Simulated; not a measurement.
NaCl (rock salt), relaxed and computed with several functionals (plane waves, PAW).

```csv
functional,a (Å),gap (eV),ΔH_f (eV/atom)
PBEsol,?,?,?
PBE,5.696,5.00,-1.82
LDA,5.464,5.07,-1.83
```

Task: Complete the blanks.

Result: 
- PBEsol, a (Å): 5.602
- PBEsol, gap (eV): 5.01
- PBEsol, ΔH_f (eV/atom): -1.80

All cells were relaxed under the symmetry of their starts (and spin orders); stability against distortions was not tested throughout.

Potentials: the later of the program's two PAW sets.

The program is a plane-wave DFT code.

Formation energies count from the lowest solids of the elements computed at the same level, not from gases.
